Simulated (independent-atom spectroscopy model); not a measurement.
**Neutron scattering length density of ThGeO₄**

Material: ThGeO₄, density 7.163 g/cm³ (from a cell in the Crystallography Open Database). Calculated from tabulated bound coherent scattering lengths (real part) and cross sections, with absorption scaled as 1/v; nuclear scattering only.

Wavelength 2.5 Å.

```
Scattering length density                                : 4.88 × 10⁻⁶ Å⁻²
Critical q                                               : 0.0157 Å⁻¹
Absorption coefficient                                   : 0.156 cm⁻¹
Incoherent coefficient                                   : 0.00211 cm⁻¹
N × coherent cross section (no crystal structure)        : 0.453 cm⁻¹
1/e length, absorption and incoherent                    : 63.4 mm
X-ray scattering length density at Cu Kα (rₑNΣf₁, Henke) : 49.4 × 10⁻⁶ Å⁻²
```
